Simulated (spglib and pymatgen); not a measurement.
Here is the system:

```
CELL_PARAMETERS angstrom
      3.29850     0.00000     0.00000
      0.00000     4.59052     0.00000
      0.00000     0.00000     5.30213
ATOMIC_POSITIONS crystal
  In 0.00000 0.72794 0.00035
  In 0.50000 0.27206 0.50035
  H  0.00000 0.80110 0.47911
  H  0.50000 0.19890 0.97911
  O  0.00000 0.52282 0.63851
  O  0.50000 0.47718 0.13851
  O  0.00000 0.98158 0.36403
  O  0.50000 0.01842 0.86403
```

### Question
Determine the space group and list the independent atoms.

### Answer
Orthorhombic, point group mm2, Pearson symbol oP8; the primitive cell holds 8 atoms. Sites, in one of the equivalent choices of origin:

Space group Pmn2₁ (No. 31); a = 3.299 Å, b = 4.591 Å, c = 5.302 Å, α = 90.00°, β = 90.00°, γ = 90.00°

```
atom  site  symmetry       x       y       z
----  ----  --------  ------  ------  ------
In      2a       m..  0.0000  0.7279  0.0003
H       2a       m..  0.0000  0.8011  0.4791
O       2a       m..  0.5000  0.4772  0.1385
O       2a       m..  0.0000  0.9816  0.3640
```

Coordinates from mp-504535 of the Materials Project (computed, not measured). (spglib and pymatgen; tolerance 0.01 Å.)
